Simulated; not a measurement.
TiCo:
```cif
data_CoTi
_chemical_formula_sum 'Ti1 Co1'
_space_group_name_H-M_alt 'P 1'
_space_group_IT_number 1
_cell_length_a 2.98868
_cell_length_b 2.98868
_cell_length_c 2.98868
_cell_angle_alpha 90.000
_cell_angle_beta 90.000
_cell_angle_gamma 90.000
loop_
_space_group_symop_operation_xyz
  'x, y, z'
loop_
_atom_site_label
_atom_site_type_symbol
_atom_site_fract_x
_atom_site_fract_y
_atom_site_fract_z
_atom_site_occupancy
Ti1 Ti 0.00000 0.00000 0.00000 1
Co1 Co 0.50000 0.50000 0.50000 1
```
The run started spin-polarised and ended ferrimagnetic, with the Ti and Co moments antiparallel.

Relaxed with r²SCAN.

**Question.** Tabulate the valence density and the electron localisation function along the shortest Ti–Co contact (2.59 Å), the unnamed program at the r²SCAN level (PAW).

**Answer.** 

| distance from Ti (Å) | density (e/Å³) | ELF |
|---|---|---|
| 0.26 | 9.18 | 0.20 |
| 0.39 | 7.47 | 0.50 |
| 0.52 | 5.08 | 0.65 |
| 0.65 | 2.80 | 0.64 |
| 0.78 | 1.27 | 0.46 |
| 0.91 | 0.58 | 0.23 |
| 1.04 | 0.36 | 0.13 |
| 1.16 | 0.29 | 0.17 |
| 1.29 | 0.29 | 0.26 |
| 1.42 | 0.33 | 0.29 |
| 1.55 | 0.43 | 0.24 |
| 1.68 | 0.67 | 0.23 |
| 1.81 | 1.32 | 0.27 |
| 1.94 | 2.87 | 0.38 |
| 2.07 | 6.57 | 0.59 |
| 2.20 | 14.93 | 0.83 |
| 2.33 | 30.18 | 0.95 |

The density is the valence pseudo-density with augmentation charge, so density and ELF within about 1 Å of a nucleus are not all-electron values.

Space group Pm-3m (CsCl type). The r²SCAN relaxation kept the symmetry of its start. Spin order of the final state: ferrimagnetic, chosen from 4 collinear starts compared on coarse meshes (ties went to the first, and starts can fall back to one state), not a proven ground state. Other orbital occupations within this spin state were not tried. For itinerant 3d metals, meta-GGAs of the SCAN family and hybrids are commonly reported to give too large moments.

Potentials: the later of the program's two PAW sets.
